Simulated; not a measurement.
The relaxed structure here is a generated cell of TaAs: the first start was made by placing the elements on the sites of a structure type, and the end was not matched to a known phase here, so it may be hypothetical. Known forms of TaAs include space group No. 109.

One stationary structure of TaAs. All values below come from PBEsol (plane waves to 420 eV, PAW, scalar-relativistic).

```xyz
8
Lattice="5.9997 0.0000 0.0000 0.0000 4.5241 0.0000 0.0000 0.0000 4.8560" Properties=species:S:1:pos:R:3 pbc="T T T"
Ta     4.1215     3.3930     3.2144
Ta     4.8780     1.1310     0.7864
Ta     1.8782     1.1310     1.6416
Ta     1.1217     3.3930     4.0695
As     3.2265     3.3930     0.8289
As     5.7730     1.1310     3.2569
As     2.7732     1.1310     4.0271
As     0.2266     3.3930     1.5991
```

Question: Find the space group and the Wyckoff positions (tolerance 0.01 Å).

Answer: Space group Pnma (No. 62); a = 6.000 Å, b = 4.524 Å, c = 4.856 Å, α = β = γ = 90.00°

| atom | site | symmetry | x | y | z |
|---|---|---|---|---|---|
| Ta | 4c | .m. | 0.3130 | 0.2500 | 0.3380 |
| As | 4c | .m. | 0.0378 | 0.7500 | 0.3293 |

Question: Give the shortest distances between elements (the closest pairs, up to four, under 3.6 Å).

Answer: As–Ta 2.55 Å; As–As 2.84 Å; Ta–Ta 3.12 Å.

```yaml
volume_per_atom: 16.48 Å³
band_gap: no gap (metallic)
Density of states at the Fermi level: about 0.41 states/eV/atom (0.05 eV Fermi–Dirac broadening, 8×10×10 k-mesh)
```

No spin polarisation in the result.

The run could not lose the symmetry of its start: the end is stationary, and may be a saddle point rather than a minimum.
